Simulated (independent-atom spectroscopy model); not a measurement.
Angle-resolved photoemission from 1.7 nm VO₂ on GaN

Simulated: angle-resolved photoelectron peak ratio of a uniform film on a substrate, with effective attenuation lengths from TPP-2M inelastic mean free paths (nominal band gaps) corrected for elastic scattering by the single-scattering albedo, Dirac-Hartree-Slater cross sections, magic-angle geometry in the dipole approximation. Angles are from the surface normal. Film VO₂ (4.17 g/cm³) on GaN (6.15 g/cm³), photon energy 1486.7 eV, peaks V 2p3/2 (film) and Ga 2p3/2 (substrate).

Attenuation lengths: 1.76 nm for the film peak in the film, 0.794 nm for the substrate peak in the film and 0.707 nm in the substrate.

The ratio is R = R∞·[1 − exp(−d/(L_f cos θ))]/exp(−d/(L_s cos θ)), with L_f and L_s the first two lengths and R∞ = 0.4964 the ratio of the bulk signals, which holds the third.

| emission angle (°) | film/substrate ratio |
| --- | --- |
| 0 | 2.61 |
| 10 | 2.73 |
| 20 | 3.11 |
| 30 | 3.95 |
| 40 | 5.82 |
| 45 | 7.63 |
| 50 | 10.8 |
| 55 | 16.9 |
